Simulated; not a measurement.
A starting guess for Ag:

```xyz
1
Lattice="2.6757 0.0000 0.0000 0.0000 2.6757 0.0000 0.0000 0.0000 2.6757" Properties=species:S:1:pos:R:3 pbc="T T T"
Ag     0.0000     0.0000     0.0000
```

**Question.** What pressure does PBE in a plane-wave PAW code find here?

**Answer.** 7.0 GPa.

**Question.** Cell and atoms are relaxed under the start's symmetry. What changes?

**Answer.** The volume grows by 8.8 % and the energy changes by -33 meV/atom; space group Pm-3m. Structure at the end of this first relaxation, on a coarse k-mesh:
```xyz
1
Lattice="2.7517 0.0000 0.0000 0.0000 2.7517 0.0000 0.0000 0.0000 2.7517" Properties=species:S:1:pos:R:3 pbc="T T T"
Ag     0.0000     0.0000     0.0000
```

A made-up cell: these elements were put on the sites of a structure type; neither database checked (COD, Materials Project) lists it. It is not the phase usual at ambient conditions (space group No. 225). Symmetry was held in the PBE relaxation; its stability against distortions is not shown here. No spin polarisation was allowed.

Potentials: the later of the program's two PAW sets.
